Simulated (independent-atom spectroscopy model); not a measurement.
Model calculation of the refractive index n = 1 − δ + i β from Henke atomic scattering factors, independent atoms; the tables cover 30 eV to 30 keV.

The intended calculation: Ca₂GeS₄, density 2.612 g/cm³, photon energy 22162.9 eV.

Q: This was typed. What does the program do?

```yaml
formula: Ca2GeS4
density: -2.612   # g/cm3
photon_energy: 22162.9   # eV
```

A: It refuses the input: density must be positive. The density has a minus sign. The sound input gives δ = 1.076e-06 and β = 1.515e-08.
